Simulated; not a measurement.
Problem. InF3 in space group R-3c (No. 167; In on 6b, F on 18e) is relaxed with DFT-PBE with PAW potentials. What lattice parameters of the conventional cell result?

Solution. a = 5.581 Å, c = 14.581 Å.

Problem. Give the free coordinates with the occupied sites.

Solution. In one choice of origin and axes:

```
atom  site  symmetry       x       y       z
----  ----  --------  ------  ------  ------
In      6b       -3.  0.0000  0.0000  0.0000
F      18e        .2  0.3940  0.3940  0.2500
```

Problem. Is it a metal or does it have a gap at this level?

Solution. A gap of 4.01 eV.

Its axis ratio c/a = 2.61 departs by over 6 % from that of the usual cell of this phase: another minimum, or an error of the functional. The PBE relaxation kept the symmetry of its start; whether a distortion lowers the energy is not shown. Spin–orbit coupling is left out wherever it is not named.

Potentials: the later of the program's two PAW sets.
